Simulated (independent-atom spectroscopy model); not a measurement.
# Electron-excited X-ray lines of BaAgSbS₃

Material: BaAgSbS₃, density 4.634 g/cm³ (from a DFT-relaxed cell). Calculated thin-foil intensities (RBEB ionisation, xraylib yields and rates) for an ideal detector. Only a fixed set of main lines is modelled (Kα, Kβ; from Sc Lℓ, Lη, Lα, Lβ1-4,6,15, Lγ1-3; from Gd Mα and Mβ, which are rough), and Siegbahn partners within 80 eV are merged at their weighted mean. Lines under 0.5 % are left out.

Conditions: 80 keV beam, spectrum up to 20 keV.

```tsv
energy (keV)	assignment	relative intensity
2.307	S Kα1,2	100.0
2.464	S Kβ1,3	6.2
2.634	Ag Lℓ	1.3
2.984	Ag Lα1,2	35.5
3.151	Ag Lβ1	13.5
3.188	Sb Lℓ	1.4
3.223	Ag Lβ3,4	3.3
3.348	Ag Lβ2,15	3.2
3.520	Ag Lγ1	1.3
3.604	Sb Lα1,2	36.2
3.747	Ag Lγ2,3	0.59
3.844	Sb Lβ1	15.7
3.915	Sb Lβ3,4	6.0
3.954	Ba Lℓ	1.2
4.101	Sb Lβ2,15	4.6
4.349	Sb Lγ1	2.0
4.465	Ba Lα1,2	30.5
4.600	Sb Lγ2,3	1.2
4.827	Ba Lβ1	13.5
4.897	Ba Lβ3,4	5.3
5.157	Ba Lβ2,15	4.8
5.531	Ba Lγ1	2.2
5.804	Ba Lγ2,3	1.2
```

Task: How do the shares of the listed intensity compare with the atomic fractions?

Result: S: 36.5 % of the intensity, 50.0 % of the atoms; Sb: 23.1 % of the intensity, 16.7 % of the atoms; Ag: 20.2 % of the intensity, 16.7 % of the atoms; Ba: 20.2 % of the intensity, 16.7 % of the atoms. Ionisation cross sections and fluorescence yields differ from line to line.
